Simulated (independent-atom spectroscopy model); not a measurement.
## X-ray reflectivity of Sn / SrTiO₃

Model calculation of the specular X-ray reflectivity by Parratt recursion with Névot-Croce roughness and Henke factors; no beam divergence or background; θ is the grazing angle of incidence, not 2θ. Photon energy 8047.8 eV; layers from the top.

| layer | density (g/cm³) | thickness (nm) | roughness of its top (nm) |
| --- | --- | --- | --- |
| Sn | 7.28 | 6.37 | 0.98 |
| SrTiO₃ | 5.12 | substrate | 0.31 |

(θ (°), log₁₀ R): (0.100, -0.03), (0.150, -0.05), (0.200, -0.07), (0.250, -0.10), (0.300, -0.18), (0.350, -0.59), (0.400, -0.88), (0.450, -1.14), (0.500, -1.40), (0.550, -1.68), (0.600, -1.99), (0.650, -2.33), (0.700, -2.70), (0.750, -3.10), (0.800, -3.43), (0.850, -3.53), (0.900, -3.49), (0.950, -3.45), (1.000, -3.46), (1.050, -3.52), (1.100, -3.62), (1.150, -3.77), (1.200, -3.96), (1.250, -4.21), (1.300, -4.53), (1.350, -4.96), (1.400, -5.55), (1.450, -6.02), (1.500, -5.63), (1.550, -5.34), (1.600, -5.19), (1.650, -5.14), (1.700, -5.14), (1.750, -5.19), (1.800, -5.28), (1.850, -5.39), (1.900, -5.51), (1.950, -5.64), (2.000, -5.76), (2.050, -5.86)

The reflectivity stays below one half from 0.35° on. Away from its ends the grid shows 2 minima deeper than 0.02 in log₁₀ R, and log₁₀ R is -5.9 at 2.05°.
